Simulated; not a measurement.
Relaxed hypothetical WSe2 (rutile):

```
CELL_PARAMETERS angstrom
      6.20644     0.00000     0.00000
      0.00000     6.20644     0.00000
      0.00000     0.00000     3.38441
ATOMIC_POSITIONS crystal
  W  0.50000 0.50000 0.50000
  W  0.00000 0.00000 0.00000
  Se 0.78635 0.78635 0.50000
  Se 0.28635 0.71365 0.00000
  Se 0.71365 0.28635 0.00000
  Se 0.21365 0.21365 0.50000
```

In this cell atom 1 (W, nearest neighbour Se at 2.513 Å; its periodic images, 3.4 Å or more away, move with it) is moved by u·(0.707, 0.707, 0.000) + v·(0.000, 0.000, 1.000); the rest is frozen.

Computed with PBE (plane waves to 420 eV, PAW, scalar-relativistic). k mesh 6×6×11 (Γ-centred), Fermi-Dirac smearing 0.05 eV. Energies are smeared free energies. Points where atoms come too close for the PAW data are left out (x in tables, blank in figures). With partly filled bands, energies and forces of such displacements shift with the k mesh and the smearing. Spin-orbit coupling is left out, though W is heavy. WSe2 is run without spin polarisation. WSe2 was placed on the rutile prototype; in this space group it isn't among the measured cells at hand, so it is a hypothetical phase, unless it forms under other conditions; the measured ambient cells at hand have space group No. 194. WSe2 was relaxed with its symmetry unable to fall. ΔE is measured from the undisplaced structure. Axes are in Å.

**Question.** Predict the ΔE (meV/cell) at all points of the grid u = -0.630, -0.420, -0.210, 0.000, 0.210, 0.420, 0.630 by v = -0.630, -0.420, -0.210, 0.000, 0.210, 0.420, 0.630.

**Answer.** ΔE (meV/cell), with u across and v down:

```
v \ u   -0.630  -0.420  -0.210  0.000  0.210  0.420  0.630
------  ------  ------  ------  -----  -----  -----  -----
-0.630       x    2654    2262   2223   2262   2654      x
-0.420       x    1742    1031    901   1031   1742      x
-0.210       x       x     368    206    368      x      x
0.000        x       x     164      0    164      x      x
0.210        x       x     368    206    368      x      x
0.420        x    1742    1031    901   1031   1742      x
0.630        x    2654    2262   2223   2262   2654      x
```

(A displaced cell: forces are minus the slopes of the energy, force constants its curvatures, and phonons follow from these.)
